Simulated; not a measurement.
Co3Si:
```
Co3Si
1.0
    4.88929     0.00000     0.00000
   -2.44465     4.23425     0.00000
    0.00000     0.00000     3.90293
Co Si
6 2
Direct
  0.16640   0.33280   0.75000
  0.83360   0.66720   0.25000
  0.83360   0.16640   0.25000
  0.16640   0.83360   0.75000
  0.66720   0.83360   0.75000
  0.33280   0.16640   0.25000
  0.66667   0.33333   0.75000
  0.33333   0.66667   0.25000
```

Relaxed with PBEsol. Special points in fractions of this cell's reciprocal vectors: Γ (0.000, 0.000, 0.000); M (0.500, 0.000, 0.000); K (0.333, 0.333, 0.000); A (0.000, 0.000, 0.500); L (0.500, 0.000, 0.500); H (0.333, 0.333, 0.500).

List the band energies nearest the Fermi level at these points for PBEsol (plane waves, PAW).

In eV from the Fermi level; about four levels below and three above (degenerate sets whole), none deeper than 8.9 eV; points with the same levels are listed once.

```tsv
k	below	above
Γ	-0.47 -0.47 -0.40 -0.40 -0.31	0.42 0.59 0.62
M	-0.65 -0.65 -0.44 -0.35 -0.35	0.39 0.45 1.22
K	-0.44 -0.44 -0.16 -0.16	0.42 2.56 2.75 2.75
A	-0.31 -0.31 -0.31 -0.31 -0.02 -0.02	0.54 0.54 0.61 0.61 0.61 0.61
L	-0.78 -0.78 -0.29 -0.29	0.01 0.01 0.27 0.27
H	-0.38 -0.38 -0.02 -0.02	0.27 0.27 0.27 0.27
```

Space group P6_3/mmc. The first step of the workflow began from a Materials Project structure, measured or hypothetical; the Crystallography Open Database copy checked does not list it. Whether it is the stable phase at ambient conditions was not checked. The PBEsol relaxation kept the symmetry of its start; whether a distortion lowers the energy is not shown. The run is not spin-polarised: these are the levels of a non-magnetic state. Hexagonal Co3Si is ferromagnetic, and exchange splitting would shift the Co 3d levels near the Fermi level.

Potentials: the later of the program's two PAW sets.
